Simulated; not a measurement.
## Lu3Th: a workflow

Computed with an electronic-structure code (plane waves, PAW, 420 eV cutoff): PBEsol, scalar-relativistic, no spin polarisation, 10×10×10 k-mesh, Gaussian smearing of 0.05 eV. The datasets are the program's generated set soft_2.

The chain of runs began from a structure of the Materials Project database, expanded in volume; all values here are this work's own. Such entries can be computed or ordered models and not known phases.

Starting cell:

```
Lu Th
1.0
    -2.56815    2.56815    4.95936
     2.56815   -2.56815    4.95936
     2.56815    2.56815   -4.95936
Lu Th
3 1
Cartesian
  0.0000 2.5682 2.4797
  2.5682 0.0000 2.4797
  0.0000 0.0000 4.9594
  0.0000 0.0000 0.0000
```

The steps in volume:

| run | level | k-mesh | kind | V (Å³/atom) | P (GPa) | E − E(final) (meV/atom) | gap on the mesh (eV) |
| --- | --- | --- | --- | --- | --- | --- | --- |
| 1 | PBEsol | 6×6×6 | fixed cell | 32.71 | -5.7 | – | metal |
| 2 | PBEsol | 6×6×6 | shape and atoms relaxed, volume fixed | 32.71 | -5.7 | – | metal |
| 3 | PBEsol | 6×6×6 | shape and atoms relaxed, volume fixed | 31.47 | -4.3 | – | metal |
| 4 | PBEsol | 6×6×6 | shape and atoms relaxed, volume fixed | 29.89 | -2.3 | – | metal |
| 5 | PBEsol | 6×6×6 | shape and atoms relaxed, volume fixed | 28.62 | -0.3 | – | metal |
| 6 | PBEsol | 10×10×10 | shape and atoms relaxed, volume fixed | 28.62 | -0.3 | 0.0 | metal |

At this volume the pressure is -0.30 GPa; it isn't quite the equilibrium of this level of theory.

The final structure (symmetry read at 0.01 Å). It takes space group I4/mmm (No. 139, tetragonal). Conventional cell: a = 4.913 Å, b = 4.913 Å, c = 9.487 Å, α = 90.00°, β = 90.00°, γ = 90.00°. Lu (site symmetry -4m2) has 4 Th at 3.41 Å and 8 Lu at 3.41 to 3.47 Å as nearest neighbours. Lu (site symmetry 4/mmm) has 8 Lu at 3.41 Å and 4 Th at 3.47 Å as nearest neighbours. Around Th (site symmetry 4/mmm) lie 12 Lu at 3.41 to 3.47 Å. (Neighbours are counted to 15 % beyond the shortest distance.)

```json
{"atom": "Lu", "site": "4d", "symmetry": "-4m2", "x": "0.0000", "y": "0.5000", "z": "0.2500"}
{"atom": "Lu", "site": "2b", "symmetry": "4/mmm", "x": "0.5000", "y": "0.5000", "z": "0.0000"}
{"atom": "Th", "site": "2a", "symmetry": "4/mmm", "x": "0.0000", "y": "0.0000", "z": "0.0000"}
```

- At the final geometry the gap, band path included, is zero (metallic).
- The runs in the table took roughly 4 core-minutes.

**What lies behind the numbers.**

With 87 valence electrons in the calculation's cell and no magnetic order, the bands, two electrons each, can't all be full or empty: band theory demands a metal. (Only strong correlation, outside this picture, could make a Mott insulator of it.)

These numbers lack spin–orbit coupling.
